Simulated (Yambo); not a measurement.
Yambo run on GeSe₂ (space group I-42d, No. 122). The wavefunctions are norm-conserving PBE (stringent potentials; Quantum ESPRESSO, 124 Ry, no spin-orbit coupling) ones on a 2×2×2 mesh (70 occupied bands); a = 6.3137 Å, b = 6.3137 Å, c = 6.3137 Å, α = 125.45°, β = 125.45°, γ = 80.79°.

Yambo input:

```
rim_cut
gw0
dyson
el_el_corr
HF_and_locXC
ppa
em1d
RandQpts= 1000000
RandGvec= 1 Ry
EXXRLvcs= 124 Ry
VXCRLvcs= 496 Ry
Chimod= "HARTREE"
% BndsRnXp
 45 | 503 |
%
NGsBlkXp= 12 Ry
% LongDrXp
 1.0 | 1.0 | 1.0 |
%
PPAPntXp= 27.2114 eV
% GbndRnge
 1 | 286 |
%
GTermKind= "BG"
DysSolver= "n"
ExtendOut
% QPkrange
 1 | 1 | 70 | 71 |
 4 | 4 | 71 | 71 |
%
```

k points by index: 1 = Γ, 4 = Z.

Table of the .qp output:

```
#    K-point    Band    Eo [eV]    E [eV]    E-Eo [eV]    Vxc [eV]    Vnlxc [eV]    Sc|Eo [eV]    Sc|E [eV]    dSc/dw|Eo [eV]    Re(Z)    Im(Z)
#
    1    70    0.000000    -0.560052    -0.560052    -14.58024    -16.91881    1.621953    1.778517    -7.605470    0.781555    -0.001573
    1    71    1.708058    2.018798    0.310739    -13.80687    -9.874222    -3.541224    -3.621914    -7.063399    0.793916    -0.001504
    4    71    1.406634    1.697164    0.290530    -13.03576    -9.208195    -3.462230    -3.537033    -7.003480    0.795306    -0.001480
```
(The two width columns are left out.) Convergence of these settings isn't established.

Geometry relaxed with PBEsol.

The structure is a Materials Project entry; no match was found in the copy of COD used, and its stability was not checked.
